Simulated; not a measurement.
A relaxed structure of TaN. Method: r2SCAN (plane waves to 500 eV, PAW, scalar-relativistic).

```
CELL_PARAMETERS angstrom
      5.23508     0.00000     0.00000
     -2.61754     4.53372     0.00000
      0.00000     0.00000     2.90780
ATOMIC_POSITIONS crystal
  N  0.50000 0.00000 0.00000
  N  0.50000 0.50000 0.00000
  N  0.00000 0.50000 0.00000
  Ta 0.00000 0.00000 0.00000
  Ta 0.33333 0.66667 0.50000
  Ta 0.66667 0.33333 0.50000
```

Question: Determine the symmetry and give the standard cell with its independent sites.

Answer: Space group P6/mmm (No. 191); a = b = 5.235 Å, c = 2.908 Å, α = β = 90.00°, γ = 120.00°

| atom | site | symmetry | x | y | z |
|---|---|---|---|---|---|
| N | 3f | mmm | 0.0000 | 0.5000 | 0.0000 |
| Ta | 1a | 6/mmm | 0.0000 | 0.0000 | 0.0000 |
| Ta | 2d | -6m2 | 0.3333 | 0.6667 | 0.5000 |

Question: Give the shortest distances between elements (the closest pairs, up to four, under 3.6 Å).

Answer: N–Ta 2.10 Å; N–N 2.62 Å; Ta–Ta 2.91 Å.

Volume per atom: 11.50 Å³
Density: 14.07 g/cm³
Band gap: no gap (metallic)
Density of states at the Fermi level: about 0.13 states/eV/atom (0.05 eV Fermi–Dirac broadening, 10×10×16 k-mesh)

No spin polarisation in the result.

The run could not lower the symmetry of its start; a shaken copy of this end point relaxes with r2SCAN to Pmc2₁ (No. 26), 0.26 eV/atom lower.

The first start was generated by placing the elements on the sites of a structure type. A measured structure of TaN has the same space group, P6/mmm (No. 191); the sites were not compared with it. Another known form has space group No. 225.
